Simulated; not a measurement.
## Energy ranking of RbSiPb structures

These are results of DFT PBE, scalar-relativistic, plane waves, PAW, not measurements. Settings: cutoff 420 eV, Γ-centred meshes spaced at most about 0.3 Å⁻¹, and about 0.25 Å⁻¹ or finer for metals (2π included), Gaussian smearing. No spin polarisation.

The zero of energy is the elements' standard structures at the same level; no fitted shifts are applied.

These are static total energies at zero pressure. Larger cells and other orderings weren't all tried, so the list isn't exhaustive. For metals, differences of a few meV/atom aren't resolved. These runs have no spin–orbit coupling, which can matter for Pb.

Invented guesses were relaxed alike, and ends that match in structure were merged. ΔE counts from the first row. Coordination counts Si atoms around Pb and Rb (those within 1.25 times the shortest such distance or 1.15 times the sum of covalent radii, 1.27 where that leaves under three; a plus sign parts nearer from farther groups; the shortest distance is added where it exceeds 1.18 times the sum of covalent radii). The ends were matched against large subsets of the Crystallography Open Database and the Materials Project, so a missing match doesn't prove that a structure is unreported.

```csv
#,reached from,type and space group,atoms,Å³/atom,coordination,ΔE (meV/atom),gap on mesh (eV),in databases
1,KLiS type (P4/nmm),P4/nmm (No. 129),6,35.0,"Rb 5+1, Pb 4",0,0.00,no match
2,PrTiGe type (P4/nmm),P4/nmm (No. 129),6,35.1,"Rb 4, Pb 4",7,0.00,no match
3,GdCuSi type (P-6m2),P-6m2 (No. 187),3,38.0,"Rb 6 from 4.0 Å, Pb 3",114,0.00,no match
4,random cell,P4/mmm (No. 123),3,37.7,"Rb 2, Pb 4",246,0.00,no match
5,random cell,Pmmm (No. 47),3,50.7,"Rb 2, Pb 4+8 from 5.1 Å",940,0.00,no match
```

The lowest: Space group P4/nmm (No. 129), tetragonal, a = 5.052 Å, c = 8.228 Å. Around Rb lie 5 Si at 3.81–3.83 Å, 4 Pb at 3.82 Å, 4 Rb at 4.36 Å and 1 Si at 4.40 Å; Si has 4 Pb at 2.96 Å, 5 Rb at 3.81–3.83 Å and 1 Rb at 4.40 Å; around Pb lie 4 Si at 2.96 Å, 4 Pb at 3.57 Å and 4 Rb at 3.82 Å. Its energy over the elements is +0.10 eV/atom. A positive value: parting into the elements would lower its energy. An observed structure of this formula, if there is one, may be missing.

```
CELL_PARAMETERS angstrom
5.05238 0.00000 0.00000
0.00000 5.05238 0.00000
0.00000 0.00000 8.22789
ATOMIC_POSITIONS crystal
Rb 0.50000 0.00000 0.65210
Rb 0.00000 0.50000 0.34790
Si 0.50000 0.00000 0.18694
Si 0.00000 0.50000 0.81306
Pb 0.50000 0.50000 0.00000
Pb 0.00000 0.00000 0.00000
```

The second: Space group P4/nmm (No. 129), tetragonal, a = 4.993 Å, c = 8.457 Å. Rb has 4 Si at 3.67 Å, 4 Pb at 3.72 Å, 2 Pb at 4.21–4.25 Å and 4 Rb at 4.68 Å; Si has 4 Pb at 2.92 Å, 4 Si at 3.53 Å and 4 Rb at 3.67 Å; around Pb lie 4 Si at 2.92 Å, 4 Rb at 3.72 Å and 2 Rb at 4.21–4.25 Å. Counting Si atoms around Pb and Rb, the first has Rb 5+1, Pb 4 and the second has Rb 4, Pb 4. Shaken at random and relaxed again, row 1 came back. Cells without such a test can be saddle points.

```cif
data_structure
_symmetry_space_group_name_H-M 'P4/nmm:1'
_symmetry_Int_Tables_number 129
_cell_length_a 4.9927
_cell_length_b 4.9927
_cell_length_c 8.4573
_cell_angle_alpha 90.000
_cell_angle_beta 90.000
_cell_angle_gamma 90.000
_cell_volume 210.82
loop_
_atom_site_label
_atom_site_type_symbol
_atom_site_symmetry_multiplicity
_atom_site_Wyckoff_symbol
_atom_site_fract_x
_atom_site_fract_y
_atom_site_fract_z
_atom_site_occupancy
Rb1 Rb 2 c 0.50000 0.00000 0.68186 1
Si1 Si 2 a 0.00000 0.00000 0.00000 1
Pb1 Pb 2 c 0.50000 0.00000 0.17967 1
```

Some candidate types were left out of the draw beforehand, so a known form may be missing.
